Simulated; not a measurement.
BeS (wurtzite, P6_3mc) under volume change, the unnamed program at the PBE level (PAW), shape and atoms relaxed at each volume.

```json
[
 {"V (Å³/atom)": "13.208", "E − E(relaxed) (meV/atom)": "39.5", "P (GPa)": "10.44", "gap on the k-mesh (eV)": "3.33"},
 {"V (Å³/atom)": "13.644", "E − E(relaxed) (meV/atom)": "16.7", "P (GPa)": "6.44", "gap on the k-mesh (eV)": "3.47"},
 {"V (Å³/atom)": "14.079", "E − E(relaxed) (meV/atom)": "4.0", "P (GPa)": "2.99", "gap on the k-mesh (eV)": "3.60"},
 {"V (Å³/atom)": "14.514", "E − E(relaxed) (meV/atom)": "0.0", "P (GPa)": "0.00", "gap on the k-mesh (eV)": "3.71"},
 {"V (Å³/atom)": "14.950", "E − E(relaxed) (meV/atom)": "3.6", "P (GPa)": "-2.59", "gap on the k-mesh (eV)": "3.80"},
 {"V (Å³/atom)": "15.385", "E − E(relaxed) (meV/atom)": "13.8", "P (GPa)": "-4.83", "gap on the k-mesh (eV)": "3.90"},
 {"V (Å³/atom)": "15.821", "E − E(relaxed) (meV/atom)": "29.6", "P (GPa)": "-6.78", "gap on the k-mesh (eV)": "3.99"}
]
```

What does a third-order Birch–Murnaghan fit give for V₀, B₀ and B′?

V₀ = 14.51 Å³/atom, B₀ = 92.6 GPa, B′ = 3.8.

How does the gap respond to pressure near equilibrium?

dE_g/d ln V ≈ 3.6 eV, so dE_g/dP = −(dE_g/d ln V)/B₀ ≈ -39 meV/GPa (for the gap sampled on this mesh).

A made-up cell: these elements were put on the sites of a structure type; neither database checked (COD, Materials Project) lists it. COD files the formula under space group No. 216, so this cell is another polymorph or a model. Its standing as an ambient phase is unchecked. Symmetry was held in the PBE relaxation; phonons on a q-mesh show no instability.

Potentials: the later of the program's two PAW sets.
